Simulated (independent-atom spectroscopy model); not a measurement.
**KRb₂RhF₆: ion backscattering**

Material: KRb₂RhF₆, density 4.056 g/cm³ (from a cell in the Crystallography Open Database). Simulated ion backscattering from a thin film (Rutherford cross sections with L'Ecuyer screening, mean atomic weights, no energy loss or resonances); ideal resolution, and atoms about as light as the ion give no peak.

Conditions: 2.3 MeV ⁴He ions, scattering angle 170°.

| energy (keV) | assignment | relative intensity | kinematic factor | cross section (b/sr) |
| --- | --- | --- | --- | --- |
| 984 | F | 16.4 | 0.4278 | 0.0736 |
| 1530 | K | 13.0 | 0.6651 | 0.351 |
| 1910 | Rb | 100.0 | 0.8302 | 1.35 |
| 1971 | Rh | 73.9 | 0.8569 | 1.99 |

Q: How do the shares of the listed intensity compare with the atomic fractions?

A: Rb: 49.2 % of the intensity, 20.0 % of the atoms; Rh: 36.4 % of the intensity, 10.0 % of the atoms; F: 8.1 % of the intensity, 60.0 % of the atoms; K: 6.4 % of the intensity, 10.0 % of the atoms. The Rutherford cross section grows roughly as Z².
